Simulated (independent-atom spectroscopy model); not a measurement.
## X-ray reflectivity of ZnO / Nb / BN / SrTiO₃

Model calculation of the specular X-ray reflectivity by Parratt recursion with Névot-Croce roughness and Henke factors; no beam divergence or background; θ is the grazing angle of incidence, not 2θ. Photon energy 8047.8 eV; layers from the top.

```
 layer  density (g/cm³)  thickness (nm)  roughness of its top (nm)
   ZnO             5.46            24.8                       0.24
    Nb             8.43            9.34                       0.42
    BN             1.86            10.7                       0.36
SrTiO₃             5.12       substrate                       0.74
```

```csv
θ (°),log₁₀ R
0.07,0.00
0.09,-0.01
0.11,-0.01
0.13,-0.01
0.15,-0.01
0.17,-0.01
0.19,-0.01
0.21,-0.02
0.23,-0.02
0.25,-0.02
0.27,-0.03
0.29,-0.04
0.31,-0.06
0.33,-0.14
0.35,-1.16
0.37,-0.28
0.39,-0.31
0.41,-0.73
0.43,-1.45
0.45,-0.98
0.47,-0.86
0.49,-0.97
0.51,-1.36
0.53,-2.44
0.55,-1.85
0.57,-1.48
0.59,-1.59
0.61,-2.26
0.63,-2.86
0.65,-1.85
0.67,-1.68
0.69,-1.86
0.71,-2.48
0.73,-2.71
0.75,-2.10
0.77,-1.92
0.79,-1.97
0.81,-2.22
0.83,-2.70
0.85,-3.86
```

The reflectivity stays below one half from 0.39° on. Away from its ends the grid shows 5 minima deeper than 0.02 in log₁₀ R, and log₁₀ R is -3.9 at 0.85°.
